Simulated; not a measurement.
## Elastic constants of NbCd3: input and output

These are results of DFT PBEsol, scalar-relativistic, plane waves, PAW, not measurements.

Launched with:
```bash
dft run input.yaml --threads 1 --pin off --max-ram 3072MiB --backend cpu --events-out ev --progress --plain --runs-dir out
```

Input (bare energies are in eV):
```yaml
crystal:
  lattice:
    - [4.2337043776, 0.0, 0.0]
    - [0.0, 4.2337043776, 0.0]
    - [0.0, 0.0, 4.2337043776]
  atoms:
    - { symbol: Nb, position: [0.0, 0.0, 0.0] }
    - { symbol: Cd, position: [0.0, 0.5, 0.5] }
    - { symbol: Cd, position: [0.5, 0.0, 0.5] }
    - { symbol: Cd, position: [0.5, 0.5, 0.0] }
basis:
  ecutwfc: 420
kpoints:
  mp_grid: { grid: [10, 10, 10] }
hamiltonian:
  xc: pbesol
scf:
  occupations: { method: fermi_dirac, width: 0.15 }
output:
  forces: true
  stress: true
  eigenvalues: true
elastic:
  mode: relaxed_ion
  amplitude: 0.005
  stencil: two_point
```

From the output:
```
--- Elastic constants: 2 strain directions × 2 members + reference (group order 48) ---
  dense FFT box of the reference and of every strained cell: 30×30×30
  strains applied: 11, 23; error gains: componentwise 1.00 (the most a stress slope's error grows in a printed constant), spectral 1.73 (1 for all six strains in a standard setting)
  C = ∂σ_k/∂η_j (tension-positive GPa; Voigt order 11 22 33 23 13 12):
       158.879     85.482     85.482     -0.000     -0.000     -0.000
        85.482    158.879     85.482     -0.000     -0.000     -0.000
        85.482     85.482    158.879     -0.000     -0.000     -0.000
         0.000     -0.000     -0.000     71.161      0.000      0.000
        -0.000      0.000     -0.000     -0.000     71.161     -0.000
        -0.000     -0.000      0.000      0.000      0.000     71.161
  reference stress σ⁰ (GPa):      0.001      0.001      0.001     -0.000      0.000     -0.000
  C* (energy form; C + prestress term) asymmetry max|C*_kj − C*_jk| = 4.263e-14 GPa — a small one proves nothing (zero by symmetry where the batch's group is 432, −43m or m−3m); a large one is finite-difference/SCF noise where every solve ...
  moduli (Voigt/Reuss/Hill, GPa): K = 109.95/109.95/109.95   G = 57.38/51.73/54.55   E = 140.43   ν = 0.287
  mechanically stable: yes (min eigenvalue of sym C = 71.16 GPa)
  strain η (Voigt 11):  stress-route row diagonal C_11 = 158.88 GPa, energy-path curvature d²(F+E_count+ΔE)/dδ²/Ω₀ = 158.87 GPa
         δ    σ_11 (GPa) F (eV) n_scf n_hpsi n_pw
    -5.000e-3      -0.8036      -29047.3127657      11  115092   1492   relax 0 steps, max|allowed force component| 3.27e-29 eV/Å
     5.000e-3       0.7852      -29047.3127810       7   80639   1503   relax 0 steps, max|allowed force component| 1.21e-28 eV/Å
  strain η (Voigt 23):  stress-route row diagonal C_44 = 71.16 GPa, energy-path curvature d²(F+E_count+ΔE)/dδ²/Ω₀ = 71.16 GPa
         δ    σ_23 (GPa) F (eV) n_scf n_hpsi n_pw
    -5.000e-3      -0.3558      -29047.3132910       9  136756   1496   relax 0 steps, max|allowed force component| 6.03e-28 eV/Å
     5.000e-3       0.3558      -29047.3132910       7  126370   1496   relax 0 steps, max|allowed force component| 6.68e-28 eV/Å
```

It took 3.4 min on 1 thread of Arm Neoverse N1, on a shared host, peak memory 0.71 GiB.

In a metal, frequencies and elastic constants depend on the k mesh and the smearing, soft modes and shear constants most.